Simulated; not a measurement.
A starting guess for CoNiN2:

```yaml
crystal:
  lattice:
    - [1.33849, 0.77278, 5.62900]
    - [-1.33849, 0.77278, 5.62900]
    - [0.00000, -1.54555, 5.62900]
  atoms:
    - { symbol: Co, position: [0.50000, 0.50000, 0.50000] }
    - { symbol: Ni, position: [0.00000, 0.00000, 0.00000] }
    - { symbol: N, position: [0.88776, 0.88776, 0.88776] }
    - { symbol: N, position: [0.11224, 0.11224, 0.11224] }
```

Spin-polarised; directions of the starting spins, atom by atom: ↑ ↑ 0 0.

Problem. What pressure and largest force component does PBEsol in a plane-wave PAW code find here?

Solution. 19.1 GPa and 4.54 eV/Å.

Problem. Cell and atoms are relaxed under the start's symmetry. What changes?

Solution. The volume grows by 2.4 % and the energy changes by -171 meV/atom; space group R-3m. Structure at the end of this first relaxation, on a coarse k-mesh:
```yaml
crystal:
  lattice:
    - [1.34500, 0.77654, 5.70702]
    - [-1.34500, 0.77654, 5.70702]
    - [0.00000, -1.55308, 5.70702]
  atoms:
    - { symbol: Co, position: [0.50000, 0.50000, 0.50000] }
    - { symbol: Ni, position: [0.00000, 0.00000, 0.00000] }
    - { symbol: N, position: [0.89627, 0.89627, 0.89627] }
    - { symbol: N, position: [0.10373, 0.10373, 0.10373] }
```

The start of the workflow was typed in or built on a structure type; neither database checked (COD, Materials Project) lists it. Its standing as an ambient phase is unchecked. The PBEsol relaxation kept the symmetry of its start; whether a distortion lowers the energy is not shown. The starting moments of 3 μB on Co and 2 μB on Ni shrank to a weak ferromagnetic state with 0.42 μB per cell; other magnetic states may lie lower.

Potentials: the earlier of the program's two PAW sets. The files were generated under PBE; for other functionals the program regenerates the frozen cores, and for LDA and PBEsol the local potential too.
